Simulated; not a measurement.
# Bi₈Te₉ — quadrupolar parameters

The cell is a Materials Project structure (computed, not necessarily an observed phase), atoms as given.

```yaml
crystal:
  lattice:
    - [2.24143, 1.29409, 34.89608]
    - [-2.24143, 1.29409, 34.89608]
    - [0.00000, -2.58818, 34.89608]
  atoms:
    - { symbol: Bi, position: [0.82539, 0.82539, 0.82539] }
    - { symbol: Bi, position: [0.11762, 0.11762, 0.11762] }
    - { symbol: Bi, position: [0.64750, 0.64750, 0.64750] }
    - { symbol: Bi, position: [0.58788, 0.58788, 0.58788] }
    - { symbol: Bi, position: [0.41213, 0.41213, 0.41213] }
    - { symbol: Bi, position: [0.35250, 0.35250, 0.35250] }
    - { symbol: Bi, position: [0.17461, 0.17461, 0.17461] }
    - { symbol: Bi, position: [0.88238, 0.88238, 0.88238] }
    - { symbol: Te, position: [0.70211, 0.70211, 0.70211] }
    - { symbol: Te, position: [0.53255, 0.53255, 0.53255] }
    - { symbol: Te, position: [0.93744, 0.93744, 0.93744] }
    - { symbol: Te, position: [0.29789, 0.29789, 0.29789] }
    - { symbol: Te, position: [0.46745, 0.46745, 0.46745] }
    - { symbol: Te, position: [0.76507, 0.76507, 0.76507] }
    - { symbol: Te, position: [0.00000, 0.00000, 0.00000] }
    - { symbol: Te, position: [0.23493, 0.23493, 0.23493] }
    - { symbol: Te, position: [0.06256, 0.06256, 0.06256] }
```

Sites (sets of like atoms) are named by element and the number of their first atom in this list.

Computed with an electronic-structure code: DFT, r2SCAN, plane waves and PAW, scalar-relativistic, 500 eV cutoff, Γ-centred 9×9×9 k-points, Fermi–Dirac smearing 0.05 eV.

V_zz is the principal component of the electric field gradient with the largest magnitude, η = (V_xx − V_yy)/V_zz and C_Q = eQV_zz/h.

209Bi: I = 9/2, Q = -516.0 mb. Quadrupole moments are those of Pyykkö's year-2017 table.

```tsv
site	atoms (order as listed)	first shell	V_zz (10²¹ V/m²)	η	C_Q (MHz)
Bi1	1, 7	3 Bi at 3.08 Å, 3 Te at 3.65 Å	2.75	0.00	-34.3
Bi2	2, 8	6 Te at 3.11–3.28 Å	2.30	0.00	-28.7
Bi3	3, 6	6 Te at 3.10–3.27 Å	0.79	0.00	-9.85
Bi4	4, 5	6 Te at 3.10–3.30 Å	0.30	0.00	-3.70
Te9	9, 12	3 Bi at 3.10 Å	-5.27	0.00	–
Te10	10, 13	6 Bi at 3.11–3.65 Å	-1.88	0.00	–
Te11	11, 17	3 Bi at 3.10 Å	-5.73	0.00	–
Te14	14, 16	6 Bi at 3.28–3.30 Å	8.01	0.00	–
Te15	15	6 Bi at 3.27 Å	6.75	0.00	–
```

An axis of threefold or higher order runs through Bi1, Bi2, Bi3, Bi4, Te9 and Te10 and others, so V_zz lies along it and η is zero.

Te has no stable isotope with a ground-state quadrupole moment in the table, so no C_Q is given.

With no gap above 0.1 eV, as in a metal, the gradients can converge slowly in k. Spin–orbit coupling is left out, which by the program's warning shifts gradients at and beside heavy atoms such as Bi by some per cent, and by up to a factor of two.

The run behind this (17 atoms in its input) took 46 min on 2 threads of Arm Neoverse N1, with a peak memory of 4.9 GiB. Command: `dft run input.yaml --threads 2 --pin off --max-ram 5120MiB --backend cpu --events-out ev --progress --plain --runs-dir out`. The host was shared, and the program was a development build.
